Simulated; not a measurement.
V2O3 (corundum, space group No. 167) under volume change, PBEsol (plane waves, PAW), shape and atoms relaxed at each volume.

```tsv
V (Å³/atom)	E − E(relaxed) (meV/atom)	P (GPa)
8.522	___	___
8.803	29.4	17.56
9.084	7.0	8.17
9.365	0.0	0.00
9.646	6.3	-6.99
9.927	___	___
10.208	51.0	-17.92
```

Task: Complete the blanks.

Result: 
- 8.522, E − E(relaxed) (meV/atom): 69.4
- 8.522, P (GPa): 28.33
- 9.927, E − E(relaxed) (meV/atom): 23.9
- 9.927, P (GPa): -12.91

Task: What does a third-order Birch–Murnaghan fit give for V₀, B₀ and B′?

Result: V₀ = 9.37 Å³/atom, B₀ = 249 GPa, B′ = 4.0.

Space group R-3c (corundum). The cell was relaxed with PBEsol under the symmetry of its start. The final state is ferromagnetic, chosen from 5 collinear starts compared on coarse meshes (ties went to the first, and starts can fall back to one state), not a proven ground state. No Hubbard U is applied.

Potentials: the later of the program's two PAW sets.
